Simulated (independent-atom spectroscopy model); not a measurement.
## TbMoO₄F: ion backscattering

Material: TbMoO₄F, density 5.464 g/cm³ (from a DFT-relaxed cell). Simulated ion backscattering from a thin film (Rutherford cross sections with L'Ecuyer screening, mean atomic weights, no energy loss or resonances); ideal resolution, and atoms about as light as the ion give no peak.

Input settings:

```yaml
task: "rbs"
elements: ["Tb", "Mo", "O", "F"]
counts: [1, 1, 4, 1]
density: 5.464   # g/cm^3
ion: "He"
ion_energy: 1.5   # MeV
scattering_angle: 160   # deg
```

Conditions: 1.5 MeV ⁴He ions, scattering angle 160°.

```tsv
energy (keV)	assignment	relative intensity	kinematic factor	cross section (b/sr)
556	O	5.5	0.3708	0.139
654	F	1.8	0.4360	0.182
1276	Mo	42.0	0.8505	4.26
1360	Tb	100.0	0.9069	10.2
```

Problem. How do the shares of the listed intensity compare with the atomic fractions?

Solution. Tb: 67.0 % of the intensity, 14.3 % of the atoms; Mo: 28.1 % of the intensity, 14.3 % of the atoms; O: 3.7 % of the intensity, 57.1 % of the atoms; F: 1.2 % of the intensity, 14.3 % of the atoms. The Rutherford cross section grows roughly as Z².
